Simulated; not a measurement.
A run. Input:

Input:
```yaml
crystal:
  lattice:
    - [3.6993221232, 0.0, 0.0]
    - [-1.8496610616, 3.2037069355, 0.0]
    - [0.0, 0.0, 5.15595]
  atoms:
    - { symbol: Zn, position: [0.0, 0.0, 0.0] }
    - { symbol: Zn, position: [0.0, 0.0, 0.5] }
    - { symbol: S, position: [0.3333333333, 0.6666666667, 0.25] }
    - { symbol: S, position: [0.6666666667, 0.3333333333, 0.75] }
kpoints:
  mp_grid: { grid: [8, 8, 5] }
hamiltonian:
  xc: r2scan
  pseudopotentials: { kind: paw }
scf:
  occupations: { method: gaussian, width: 0.05 }
relax:
  f_tol: 0.02
  max_steps: 150
  cell: {}
output: { eigenvalues: true }
```

Output (shortened):

```
Pseudopotential: Zn, paw, valence charge 12
Pseudopotential: S, paw, valence charge 6
Functional definition: r2SCAN
Crystal: 4 atoms, lattice volume = 61.106 Å³
Basis set: ecut = 500 eV, 1531 PW (Γ), exchange–correlation on 108×108×160 points (64 copies of the dense FFT grid, shifted against one another)
Bands: 22, of which v1, the nominal top of the filled ones, is band 18 counted from 1 (17 counted from 0)
Symmetry: 24 space group operations
Space group: P63/mmc (ITA 194), of the structure as read, at distance tolerance 3.9e-5 Å
k-points: 30 of 320
SCF 1 converged in 7 iterations: F = -8465.024685 eV  dr2 = 9.17e-9
relax step   1: F+E_penalty+E_count = -8465.02468451 eV  Δ(F+E_penalty+E_count) = +0.000e0 eV  max|allowed force component| = 2.359e-16 eV/Å  Δτ_max = 0.0000 Å  P = +9.092 GPa  Ω = 61.106 Å³  (7 SCF iters, dr2 threshold 1.00e-7 eV, accepted)
Crystal: 4 atoms, lattice volume = 63.532 Å³
Basis set: ecut = 500 eV, 1627 PW (Γ), exchange–correlation on 108×108×160 points (64 copies of the dense FFT grid, shifted against one another)
SCF 2 converged in 7 iterations: F = -8465.334302 eV  dr2 = 2.31e-7
relax step   2: F+E_penalty+E_count = -8465.33430237 eV  Δ(F+E_penalty+E_count) = -3.096e-1 eV  max|allowed force component| = 1.619e-16 eV/Å  Δτ_max = 0.0000 Å  P = +3.903 GPa  Ω = 63.532 Å³  energy of the carried Pulay correction = -6.183e-4 eV  (7 SCF …
Crystal: 4 atoms, lattice volume = 64.896 Å³
Basis set: ecut = 500 eV, 1701 PW (Γ), exchange–correlation on 108×108×160 points (64 copies of the dense FFT grid, shifted against one another)
SCF 3 converged in 7 iterations: F = -8465.503225 eV  dr2 = 1.12e-7
relax step   3: F+E_penalty+E_count = -8465.50322453 eV  Δ(F+E_penalty+E_count) = -1.689e-1 eV  max|allowed force component| = 2.868e-16 eV/Å  Δτ_max = 0.0000 Å  P = +1.300 GPa  Ω = 64.896 Å³  energy of the carried Pulay correction = -9.445e-4 eV  (7 SCF …
Crystal: 4 atoms, lattice volume = 65.420 Å³
Basis set: ecut = 500 eV, 1689 PW (Γ), exchange–correlation on 108×108×160 points (64 copies of the dense FFT grid, shifted against one another)
SCF 4 converged in 7 iterations: F = -8465.549020 eV  dr2 = 6.91e-8
relax step   4: F+E_penalty+E_count = -8465.54901963 eV  Δ(F+E_penalty+E_count) = -4.580e-2 eV  max|allowed force component| = 3.331e-16 eV/Å  Δτ_max = 0.0000 Å  P = +0.285 GPa  Ω = 65.420 Å³  energy of the carried Pulay correction = -1.057e-3 eV  (7 SCF …
Crystal: 4 atoms, lattice volume = 65.569 Å³
SCF 5 converged in 4 iterations: F = -8465.549145 eV  dr2 = 1.76e-7
relax step   5: F+E_penalty+E_count = -8465.54914488 eV  Δ(F+E_penalty+E_count) = -1.252e-4 eV  max|allowed force component| = 1.480e-16 eV/Å  Δτ_max = 0.0000 Å  P = +0.060 GPa  Ω = 65.569 Å³  energy of the carried Pulay correction = -1.094e-3 eV  (4 SCF …
Crystal: 4 atoms, lattice volume = 65.609 Å³
Basis set: ecut = 500 eV, 1713 PW (Γ), exchange–correlation on 108×108×160 points (64 copies of the dense FFT grid, shifted against one another)
SCF 6 converged in 5 iterations: F = -8465.549142 eV  dr2 = 2.78e-9
relax step   6: F+E_penalty+E_count = -8465.54914240 eV  Δ(F+E_penalty+E_count) = +2.482e-6 eV  max|allowed force component| = 7.401e-17 eV/Å  Δτ_max = 0.0000 Å  P =  0.000 GPa  Ω = 65.609 Å³  energy of the carried Pulay correction = -1.104e-3 eV  (5 SCF …
Crystal: 4 atoms, lattice volume = 65.609 Å³
Basis set: ecut = 500 eV, 1713 PW (Γ), exchange–correlation on 108×108×180 points (64 copies of the dense FFT grid, shifted against one another)
SCF 7 converged in 7 iterations: F = -8465.551595 eV  dr2 = 2.60e-11
relax step   7: F+E_penalty+E_count = -8465.55159542 eV  Δ(F+E_penalty+E_count) = -2.453e-3 eV  max|allowed force component| = 7.401e-17 eV/Å  Δτ_max = 0.0000 Å  P = +0.016 GPa  Ω = 65.609 Å³  stress off target by 4.06e-2 GPa  SCF on the basis re-selected at …
SCF converged after 7 iterations
Free energy (F): -8465.551595 eV
Harris-Foulkes:  -8465.551595 eV  (|F-HF|=9.09e-12)
Internal energy: -8465.551595 eV  (E = F + TS)
E sigma→0 (E₀):  -8465.551595 eV
Fermi energy:    8.667249 eV
--- Per-component energies (eV) ---
  E_band       = 77.267671
  E_kinetic    = 475.563122
  E_local      = -3677.910179  (includes V_loc(G=0)·N_el)
  E_nonlocal   = 1299.592670
  E_hartree    = 1551.611524
  E_xc         = -430.472868
  E_vxc        = -294.194130  (∫ρ·V_xc dr)
  E_paw        = -4926.191512  (= ΣΔE_a)
  E_vpaw       = -843.011686  (= ΣTr[D̂ρ^β])
  E_aug_tail   = -0.000110  (compensation charges beyond the density's cutoff)
  E_vtau       = 14.005075  (kinetic-family band-sum trace: ∫τ·v_τ [+ j·A + Jᵃ·Aᵃ] dr)
  E_ewald      = -2757.159471
  E_core_change = -0.584771  (= ΣΔE_core)
  E_smearing   =  0.000000  (= −TS)
  E_closure    =  0.000000  (closes the sum)
  Σ components = -8465.551595   (vs F -8465.551595, Δ=0.00e0)
--- Forces (eV/Å), atoms counted from 1 ---
  atom   1  Zn     0.00000000     0.00000000     0.00000000
  atom   2  Zn     0.00000000     0.00000000     0.00000000
  atom   3  S      0.00000000     0.00000000     0.00000000
  atom   4  S      0.00000000     0.00000000     0.00000000
  max |Σ_I F_I| component: 3.70e-17 eV/Å
--- Stress (GPa, compression-positive) ---
        0.004226       0.000000       0.000000
        0.000000       0.004226       0.000000
        0.000000       0.000000       0.040594
  P = ⅓ Tr σ = 0.0163 GPa (0.163 kbar)
--- Band table (eV; the first three rows and the last of 30) ---
  k-point 0: bands = ["-6.2913", "-4.5904", "0.8177", "1.2048", "1.2048", "1.3366", "1.6187", "1.6187", "1.6239", "1.6239", "1.8300", "1.8300", "2.8136", "7.4037", "7.4037", "7.5078", "8.0206", "8.0206", "10.4061", "12.3707", "15.2850", "15.2850"]
  k-point 1: bands = ["-6.1711", "-4.8218", "1.0629", "1.2448", "1.2448", "1.3673", "1.5886", "1.5886", "1.6338", "1.6338", "1.7992", "1.7992", "2.9768", "6.6031", "7.4791", "7.4791", "7.9778", "7.9778", "11.1522", "12.4597", "15.2405", "15.2405"]
  k-point 2: bands = ["-5.8281", "-5.3271", "1.3519", "1.3519", "1.3798", "1.4245", "1.4859", "1.4859", "1.6757", "1.6757", "1.7355", "1.7355", "3.7036", "5.0557", "7.6597", "7.6597", "7.8500", "7.8500", "12.1616", "12.5555", "15.2998", "15.2998"]
  k-point 29: bands = ["-4.3625", "-4.3296", "1.2296", "1.2380", "1.3600", "1.4537", "1.4966", "1.6798", "1.7285", "1.7419", "1.9497", "2.0228", "2.7677", "3.0931", "4.1020", "4.4621", "7.3318", "7.6538", "11.2919", "12.7246", "13.4445", "14.1800"]
--- Relaxed structure (6 steps of the walk, 6 accepted, 1 SCFs on fresh bases) ---
  F+E_penalty+E_count = -8465.55159542 eV   max|allowed force component| = 7.401e-17 eV/Å   (the final SCF, on the basis selected at the relaxed cell)
  cell:  # Å, volume = 65.6087 Å³
    - [3.5900278352405612, 0.0, 0.0]
    - [-1.7950139176202806, 3.1090553056115815, 6.551186560391178e-18]
    - [0.0, 1.0543283460763758e-17, 5.878072228153655]
  atoms:
    - { symbol: Zn, position: [0.0, 0.0, 0.0] }
    - { symbol: Zn, position: [0.0, 0.0, 0.5000000000000001] }
    - { symbol: S, position: [0.3333333333333333, 0.6666666666666666, 0.25000000000000006] }
    - { symbol: S, position: [0.6666666666666666, 0.3333333333333333, 0.7500000000000001] }
```

Cost: about 60 core-seconds (a rough figure) on shared cores.

Space group P6_3/mmc (NiAs type). The start of the workflow was typed in or built on a structure type; neither database checked (COD, Materials Project) lists it. It is not the phase usual at ambient conditions (space group No. 186, 216). The r²SCAN relaxation kept the symmetry of its start; its stability against distortions is not shown here.

Potentials: the later of the program's two PAW sets.

The program is a plane-wave DFT code.
